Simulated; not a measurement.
Interlayer sliding in a free bilayer taken from bulk GaSe (beta-GaS type, space group P6_3/mmc): the upper half of the atoms below is shifted in the plane.

```xyz
8
Lattice="3.7694 0.0000 0.0000 1.8847 3.2644 0.0000 0.0000 0.0000 27.7824" Properties=species:S:1:pos:R:3 pbc="T T T"
Se     1.8847     1.0881     7.4885
Ga     3.7694     2.1763     8.6711
Ga     3.7694     2.1763    11.1158
Se     1.8847     1.0881    12.2951
Se     3.7694     2.1763    15.4873
Ga     1.8847     1.0881    16.6666
Ga     1.8847     1.0881    19.1113
Se     3.7694     2.1763    20.2939
```

In-plane vectors a = (3.769, 0.000) Å, b = (1.885, 3.264) Å, area 12.31 Å². The shift is s times the vector a (length 3.769 Å), so s = 1 restores the start. Atoms relax along the normal only. γ = [E(shift) − E(0)] / area.

Calculation: PBE-D3(BJ) (plane waves to 420 eV, PAW, scalar-relativistic). k mesh 10×10×1 (Γ-centred), Fermi-Dirac smearing 0.05 eV. Energies are extrapolated to zero smearing. GaSe was relaxed with its symmetry unable to fall. The PAW data are the program's earlier set. The zero of γ is zero shift.

```
s      γ (mJ/m²)
-----  ---------
0.000          0
0.083          6
0.167         20
0.250         36
0.333         49
0.417   withheld
0.500         60
0.583   withheld
0.667         49
0.750         36
0.833         20
0.917          6
```

Task: Fit a Fourier form (three harmonics of 1 − cos and sin) to the given rows and predict γ at s = 0.583.

Result: Least squares on the 10 given rows: γ = (29.6)·[1 − cos(2πs)] + (3.0)·[1 − cos(4πs)] + (0.4)·[1 − cos(6πs)], in mJ/m²; root-mean-square residual 0.1 mJ/m². At 0.583 the fit gives 57 mJ/m²; the calculation gives 57 mJ/m², the same to the digits shown. 

(The slope of γ gives the shear force per area between the displaced halves; near zero shift its curvature is an elastic stiffness.)
